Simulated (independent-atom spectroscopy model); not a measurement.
Simulated characterisation of H₇ClO₃

Density 1.436 g/cm³ (from a DFT-relaxed cell); formula mass 90.5 g/mol; mass fractions H 7.8 %, Cl 39.2 %, O 53.0 %.

**Photoelectron survey.** Simulated without chemical shifts from Dirac-Slater cross sections, dipole angular factors and TPP-2M paths; analyser transmission is flat. The TPP-2M gap parameter is set to 0, which shortens the paths if the solid is an insulator. Listed are full shells bound by more than 14 eV, with kinetic energy above 150 eV and area above 1 % of the strongest (a doublet is listed only if both partners pass the cuts on binding and kinetic energy, and then whole if its stronger partner passes 1 %); Auger lines and the 2s levels of N, O and F are left out, and shallow levels are bands in real solids.

Conditions: photon energy 1486.7 eV, 54.7° between source and analyser.

Peaks as binding energy (eV) (assignment, relative intensity): 18.0 (Cl 3s, 2.9), 200.0 (Cl 2p3/2, 21.7), 202.0 (Cl 2p1/2, 11.1), 270.0 (Cl 2s, 23.6), 532.0 (O 1s, 100.0).

**Photon attenuation.** Calculated by the mixture rule from the Elam, Ravel and Sieber tables (narrow beam).

```csv
hν (keV),μ/ρ (cm²/g),half-value layer (mm),photo (%),coherent (%),incoherent (%)
5,178.2,0.0271,99.5,0.5,0.1
8.7,38.09,0.127,98.3,1.3,0.3
9.14,33.10,0.146,98.2,1.4,0.4
17.48,5.156,0.936,93.0,4.0,3.1
122.1,0.1659,29.1,6.6,4.6,88.9
136,0.1576,30.6,4.9,3.9,91.2
140.5,0.1553,31.1,4.5,3.7,91.8
150,0.1508,32.0,3.8,3.4,92.8
200,0.1341,36.0,1.7,2.2,96.1
511,0.09203,52.4,0.2,0.5,99.3
```
